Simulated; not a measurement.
AgI (wurtzite, P6_3mc) under volume change, plane-wave PAW LDA, shape and atoms relaxed at each volume.

| V (Å³/atom) | E − E(relaxed) (meV/atom) | P (GPa) | gap on the k-mesh (eV) |
|---|---|---|---|
| 29.095 | 40.4 | 4.95 | 1.10 |
| 30.054 | ___ | ___ | ___ |
| 31.013 | 3.9 | 1.36 | 1.10 |
| 31.972 | 0.0 | 0.00 | 1.09 |
| 32.931 | 3.5 | -1.13 | 1.09 |
| 33.891 | 13.1 | -2.06 | 1.08 |
| 34.850 | ___ | ___ | ___ |

### Question
Fill in the missing entries.

### Answer

- 34.850, E − E(relaxed) (meV/atom): 27.8
- 34.850, P (GPa): -2.83
- 34.850, gap on the k-mesh (eV): 1.08
- 30.054, E − E(relaxed) (meV/atom): 16.9
- 30.054, P (GPa): 3.00
- 30.054, gap on the k-mesh (eV): 1.11

### Question
What does a third-order Birch–Murnaghan fit give for V₀, B₀ and B′?

### Answer
V₀ = 31.98 Å³/atom, B₀ = 41.1 GPa, B′ = 5.2.

The cell was relaxed with LDA under the symmetry of its start; phonons on a q-mesh show no instability. No spin polarisation was allowed. Spin–orbit coupling is left out wherever it is not named.

Potentials: the later of the program's two PAW sets.
